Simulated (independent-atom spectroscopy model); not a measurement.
X-ray reflectivity of CuO / GaAs

Calculated: specular X-ray reflectivity by Parratt recursion with Névot-Croce roughness and Henke factors; no beam divergence or background; θ is the grazing angle of incidence, not 2θ. Photon energy 8047.8 eV; layers from the top.

```
layer  density (g/cm³)  thickness (nm)  roughness of its top (nm)
  CuO             6.02            22.5                       0.31
 GaAs             5.32       substrate                       0.78
```

(θ (°), log₁₀ R): (0.090, 0.00), (0.130, -0.01), (0.170, -0.01), (0.210, -0.01), (0.250, -0.02), (0.290, -0.03), (0.330, -0.14), (0.370, -0.85), (0.410, -1.17), (0.450, -1.29), (0.490, -1.70), (0.530, -1.92), (0.570, -1.90), (0.610, -2.04), (0.650, -2.33), (0.690, -2.48), (0.730, -2.45), (0.770, -2.52), (0.810, -2.72), (0.850, -2.91), (0.890, -2.92), (0.930, -2.91), (0.970, -3.03), (1.010, -3.21), (1.050, -3.30), (1.090, -3.29), (1.130, -3.32), (1.170, -3.44), (1.210, -3.58), (1.250, -3.62), (1.290, -3.62), (1.330, -3.67), (1.370, -3.79), (1.410, -3.89), (1.450, -3.91), (1.490, -3.93), (1.530, -3.99), (1.570, -4.09), (1.610, -4.16), (1.650, -4.18)

The reflectivity stays below one half from 0.37° on. Away from its ends the grid shows 2 minima deeper than 0.02 in log₁₀ R, and log₁₀ R is -4.2 at 1.65°.
